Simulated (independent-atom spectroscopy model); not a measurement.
Simulated ion backscattering from a thin film (Rutherford cross sections with L'Ecuyer screening, mean atomic weights, no energy loss or resonances); ideal resolution, and atoms about as light as the ion give no peak. Conditions: 2 MeV ⁴He ions, scattering angle 120°.

Question: Which composition gives this spectrum?

```
energy (keV)  relative intensity
         927                 3.1
        1834                23.7
        1872                38.8
        1888               100.0
```

In this model the signal per atom, relative to the largest, is 0.00879 for the peak at 927, 0.475 for the peak at 1834, 0.776 for the peak at 1872, 1.00 for the peak at 1888.

A. LaTaBi₂O₇
B. La₂Ta₂Bi₄O₇
C. La₂Ta₂BiO₅
D. La₂Ta₂Bi₂O₇

Answer: A. Assignments: 927 O, 1834 La, 1872 Ta, 1888 Bi. Intensity over signal per atom gives O 3.1/0.00879 ≈ 350, La 23.7/0.475 ≈ 50, Ta 38.8/0.776 ≈ 50, Bi 100.0/1.00 ≈ 100, in the ratio 7 : 1 : 1 : 2.
